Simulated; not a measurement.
Formation energies at 0 K from DFT-PBE with PAW potentials, against the elements in the same set-up, with no fitted corrections:

```tsv
phase	ΔH_f (eV/atom)
La3Tl, Cu3Au type	-0.240
LaTl3, Cu3Au type	-0.348
```

Problem. Is LaTl, CsCl type stable against these phases and the elements? Estimate its formation energy too.

Solution. Its ΔH_f is -0.427 eV/atom. The lowest competing mixture is 0.50 LaTl3 + 0.50 La3Tl (fractions of atoms) at -0.294 eV/atom, so it lies 133 meV/atom below it and is stable within this set. The full set behind this holds at least three quarters of the ordered compounds of these elements in the selection from the Crystallography Open Database that was checked; others could change the result.

Standing as an ambient phase not checked: LaTl, CsCl type; La3Tl, Cu3Au type; LaTl3, Cu3Au type. All cells were relaxed under the symmetry of their starts (and spin orders); stability against distortions was not tested throughout. Spin–orbit coupling is left out wherever it is not named.

Potentials: the later of the program's two PAW sets.

Formation energies count from the lowest solids of the elements computed at the same level, not from gases.
